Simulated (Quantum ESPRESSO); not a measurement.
```xyz
9
Lattice="6.3881 0.0000 0.0000 -3.1941 5.5323 0.0000 0.0000 0.0000 4.9606" Properties=species:S:1:pos:R:3 pbc="T T T"
Cs     3.1941     1.8441     1.5039
Cs     0.0000     3.6882     3.4568
Zr     0.0000     0.0000     0.0000
F      4.9040     0.8569     3.8211
F     -1.7099     4.6754     1.1395
F      3.1941     3.8185     3.8211
F      0.0000     1.7138     1.1395
F      1.4842     0.8569     3.8211
F      1.7099     4.6754     1.1395
```
The cell was made here from a computed Materials Project entry: F4 and its equivalents moved by 0.04 Å along (-0.49, 0.28, -0.82), space group kept. The parent is Cs2ZrF6 in P-3m1; whether this form has been observed was not checked. Stability against distortions was not tested. The run has no spin polarisation.

A lattice sum over point charges, one formal value an element (Cs +1, Zr +4, F -1), with no Sternheimer factor, costs far less than a self-consistent run. Taken along the main axis of each site's self-consistent tensor, it gives:

```json
[
 {"site": "Cs (atoms 1, 2)", "V along that axis, point charges (a.u.)": "-0.006"},
 {"site": "Zr (atom 3)", "V along that axis, point charges (a.u.)": "0.003"},
 {"site": "F (atoms 4, 5, 6, 7, 8, 9)", "V along that axis, point charges (a.u.)": "0.118"}
]
```

Task: How do the values of PBE PAW (JTH datasets; density from pw.x of a modified build of Quantum ESPRESSO, gradients reconstructed from it by a script) compare?

Result: 
| site | Vzz, PAW (a.u.) | PAW over point charges |
|---|---|---|
| Cs | -0.159 | 28 |
| Zr | 0.329 | 100 |
| F | 0.293 | 2.5 |
  Cores are frozen. Against all-electron runs on small test molecules, this scheme's |Vzz| missed by −6 to +4 % (−29 % in KF) on F. Cs, Zr had no test against all-electron runs. Spin–orbit coupling is left out, a limit on Cs.
